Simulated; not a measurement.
Structures of TeSe$_{2}$: which is lowest?

Plane-wave DFT with scalar-relativistic PAW potentials, cutoff 500 eV, Γ-centred meshes chosen by cell and gap, Gaussian smearing with energies taken to zero width. Every cell was relaxed (cell and atoms) in a run of its own, within the symmetry of its start. Functional: r2SCAN.

Relaxed structures (starts from databases or built by putting these elements on another compound's sites):
A. C2, 3 atoms in the computed cell, a = 7.987 Å, b = 4.412 Å, c = 5.295 Å, β = 91.2°; sites (symmetry × multiplicity) Te 2 × 2, Se 1 × 4; start: database
B. I4/mmm, 3 atoms in the computed cell, a = 4.086 Å, c = 9.863 Å; sites (symmetry × multiplicity) Te 4/mmm × 2, Se 4mm × 4; start: built

**Question.** Rank them by energy. Could pressure change the order?

**Answer.**
```tsv
structure	group	E − E(lowest) (meV/atom)	V (Å³/atom)	gap on mesh (eV)
A	C2	0.0	31.09	1.17
B	I4/mmm	446	27.45	0.00
```

A is lowest, 446 meV/atom under B. B is denser by 3.64 Å³/atom, so pressure favours it: ΔE/ΔV, with ΔE in eV and 1 eV/Å³ = 160.2 GPa, gives about 20 GPa for equal enthalpy if both cells were rigid; at such pressures compression changes ΔV much, so this is a scale only. Other structures may lie lower than all of these, and vibrations aren't counted.

Spin-orbit coupling is left out, which matters for the bands of heavy elements.

Timing: of two timed runs behind this (r2SCAN cell relaxation; inputs of 3 atoms), the shorter needed 5.1 min of wall time and the longer 16 min, on one thread of Arm Neoverse V2 (where recorded). Some hosts were shared, and the program was a development build.
